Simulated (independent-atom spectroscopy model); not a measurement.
## Angle-resolved photoemission from 0.68 nm TiN on Si

Calculated: angle-resolved photoelectron peak ratio of a uniform film on a substrate, with effective attenuation lengths from TPP-2M inelastic mean free paths (nominal band gaps) corrected for elastic scattering by the single-scattering albedo, Dirac-Hartree-Slater cross sections, magic-angle geometry in the dipole approximation. Angles are from the surface normal. Film TiN (4.87 g/cm³) on Si (2.33 g/cm³), photon energy 1486.7 eV, peaks Ti 2p3/2 (film) and Si 2s (substrate).

Attenuation lengths: 1.69 nm for the film peak in the film, 2.12 nm for the substrate peak in the film and 2.75 nm in the substrate.

The ratio is R = R∞·[1 − exp(−d/(L_f cos θ))]/exp(−d/(L_s cos θ)), with L_f and L_s the first two lengths and R∞ = 3.111 the ratio of the bulk signals, which holds the third.

```
emission angle (°)  film/substrate ratio
                 0                  1.42
                10                  1.44
                20                  1.52
                30                  1.67
                40                  1.93
                45                  2.12
                50                  2.38
                55                  2.74
```
